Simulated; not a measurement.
Data:

V:
```cif
data_V2
_chemical_formula_sum 'V2'
_space_group_name_H-M_alt 'P 1'
_space_group_IT_number 1
_cell_length_a 3.79121
_cell_length_b 3.79121
_cell_length_c 3.79121
_cell_angle_alpha 60.000
_cell_angle_beta 60.000
_cell_angle_gamma 60.000
loop_
_space_group_symop_operation_xyz
  'x, y, z'
loop_
_atom_site_label
_atom_site_type_symbol
_atom_site_fract_x
_atom_site_fract_y
_atom_site_fract_z
_atom_site_occupancy
V1 V 0.00000 0.00000 0.00000 1
V2 V 0.25000 0.25000 0.25000 1
```
The run is spin-polarised.

This is the PBEsol-relaxed structure.

Question: All from DFT-PBEsol with PAW potentials, unless another level is named. Estimate the magnetic order.

Answer: ferromagnetic.

Space group Fd-3m (diamond). The start of the workflow was typed in or built on a structure type; neither database checked (COD, Materials Project) lists it. It is not the phase usual at ambient conditions (space group No. 229). The PBEsol relaxation kept the symmetry of its start; its stability against distortions is not shown here. Spin order of the final state: ferromagnetic, chosen from 4 collinear starts compared on coarse meshes (ties went to the first, and starts can fall back to one state), not a proven ground state.

Potentials: the later of the program's two PAW sets.
